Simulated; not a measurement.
Input and command of a plane-wave DFT calculation:

```yaml
crystal:
  lattice:
    - [0.0, 2.967667, 2.967667]
    - [2.967667, 0.0, 2.967667]
    - [2.967667, 2.967667, 0.0]
  atoms:
    - { symbol: Te, position: [0.5, 0.5, 0.5] }
    - { symbol: As, position: [0.0, 0.0, 0.0] }
basis:
  ecutwfc: 500
kpoints:
  mp_grid: { grid: [12, 12, 12] }
hamiltonian:
  xc: r2scan
  dispersion: rvv10
scf:
  occupations: { method: gaussian, width: 0.1 }
output:
  forces: true
  stress: true
  eigenvalues: true
relax:
  adjacent_minimum: "off"
  f_tol: 0.01
  max_steps: 60
  cell: { stress_tol: 0.05 }
```

```bash
dft run input.yaml --threads 1 --pin off --max-ram 2560MiB --backend cpu --events-out ev --progress --plain --runs-dir out
```

Processor: Arm Neoverse N1, 1 thread, on a host shared with other jobs.

How long does it run, and how much memory does it take?

About 120 s on 1 thread of Arm Neoverse N1, on a shared host, peak memory 0.63 GiB. It solves 20 bands at 72 k points (the mesh reduced by the symmetry that the task leaves, which can be less than the crystal's) with about 1243 plane waves (on the last cell), in 31 SCF iterations over 5 ionic steps.
